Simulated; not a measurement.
## Calculated field gradients at the nuclei for BaZnPF

The cell is an entry of the Crystallography Open Database (COD), its atoms then relaxed with PBE in this cell.

Space group P4/nmm:1 (No. 129); a = 4.1563, c = 9.4574 Å.

```
site  Wyckoff  site symmetry       x       y       z
  Ba       2c            4mm  0.5000  0.0000  0.3304
  Zn       2a           -4m2  0.5000  0.5000  0.0000
   P       2c            4mm  0.0000  0.5000  0.1492
   F       2b           -4m2  0.5000  0.5000  0.5000
```

One atom of each set is listed.

All values are calculated (DFT, PBE, plane waves and PAW, scalar-relativistic, 420 eV cutoff, Γ-centred 8×8×4 k-points, Fermi–Dirac smearing 0.05 eV), not measured.

Conventions: |V_zz| ≥ |V_yy| ≥ |V_xx|, η = (V_xx − V_yy)/V_zz, C_Q = eQV_zz/h. ν_Q = 3|C_Q|/[2I(2I − 1)].

137Ba: I = 3/2, Q = 236.0 mb; 67Zn: I = 5/2, Q = 122.0 mb. Nuclear quadrupole moments: year-2017 set (Pyykkö).

Q: Which values are expected at the nuclei?

A: 

| site | atoms | first shell | C_Q (MHz) | η | ν_Q (MHz) |
| --- | --- | --- | --- | --- | --- |
| Ba | 2 | 4 F at 2.63 Å, 4 P at 3.40 Å | -5.26 | 0.00 | 2.63 |
| Zn | 2 | 4 P at 2.51 Å | -0.275 | 0.00 | 0.041 |

An axis of threefold or higher order runs through Ba and Zn, so V_zz lies along it and η is zero.

P, F have no stable isotope with a ground-state quadrupole moment in the table, so these sites are left out.

Without spin–orbit coupling (the program notes it for Ba) the gradients can shift by some per cent, and by up to a factor of two, as the program warns. With a gap of 0.4 eV on this mesh, small gradients can still move by 0.1 × 10²¹ V/m² or more as the k-mesh gets denser.

Timing: the run behind this (8 atoms in its input) took 71 s of wall time on one thread of Arm Neoverse V1, with a peak memory of 0.61 GiB. Launch command: `dft run input.yaml --threads 1 --pin off --max-ram 3072MiB --backend cpu --events-out ev --progress --plain --runs-dir out`. The host was shared with other jobs. The program was a development build.
